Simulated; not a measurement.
hypothetical Pd (diamond)

```
CELL_PARAMETERS angstrom
      0.00000     5.80919     5.80919
      2.90459     0.00000     2.90459
      2.90459     2.90459     0.00000
ATOMIC_POSITIONS crystal
  Pd 0.37500 0.75000 0.75000
  Pd 0.87500 0.75000 0.75000
  Pd 0.25000 0.50000 0.50000
  Pd 0.75000 0.50000 0.50000
```

A phonon eigenvector at L = (0.5, 0.0, 0.0) is frozen into this cell: atom i moves by Q times the vector below, so Q is the largest atomic displacement, in Å. The cell is held. It is one choice among 2 degenerate patterns. (q is in reciprocal vectors of the primitive cell; the cell shown is doubled to hold the pattern.)

```csv
atom,x,y,z
Pd1,0.285,-0.520,0.805
Pd2,-0.285,0.520,-0.805
Pd3,0.285,-0.520,0.805
Pd4,-0.285,0.520,-0.805
```

These are PBE (plane waves to 420 eV, PAW, scalar-relativistic) values and carry that method's errors. k mesh 7×14×14 (Γ-centred), Fermi-Dirac smearing 0.05 eV. E stands for the smeared free energy. Compression counts positive. With partly filled bands, energies and forces of such displacements shift with the k mesh and the smearing. Pd is run without spin polarisation. Pd was placed on the diamond prototype; in this space group it isn't among the measured cells at hand, so it is a hypothetical phase, unless it forms under other conditions; the measured ambient cells at hand have space group No. 225. Pd was relaxed with its symmetry unable to fall. The zero of ΔE is the undisplaced structure.

| Q (Å) | P (GPa) | −dE/dQ from forces (eV/Å) | ΔE (meV/cell) |
|---|---|---|---|
| -0.660 | -4.4 | ___ | -195 |
| -0.550 | -3.6 | -0.065 | -200 |
| -0.440 | -2.7 | -0.318 | -179 |
| -0.330 | -1.7 | -0.509 | -132 |
| -0.220 | -0.8 | ___ | -73 |
| -0.110 | -0.2 | -0.363 | -21 |
| 0.000 | 0.0 | 0.000 | 0 |
| 0.110 | -0.2 | 0.363 | -21 |
| 0.220 | -0.8 | ___ | -73 |
| 0.330 | -1.7 | 0.509 | -132 |
| 0.440 | -2.7 | 0.318 | -179 |
| 0.550 | -3.6 | 0.065 | -200 |
| 0.660 | -4.4 | ___ | -195 |

Q: Fill in the missing entries.

A: 
- -0.660, −dE/dQ from forces (eV/Å): 0.153
- -0.220, −dE/dQ from forces (eV/Å): -0.542
- 0.220, −dE/dQ from forces (eV/Å): 0.542
- 0.660, −dE/dQ from forces (eV/Å): -0.153

(For displaced atoms, the force is minus the slope of the energy, and its curvature is a force constant, which sets phonon frequencies.)
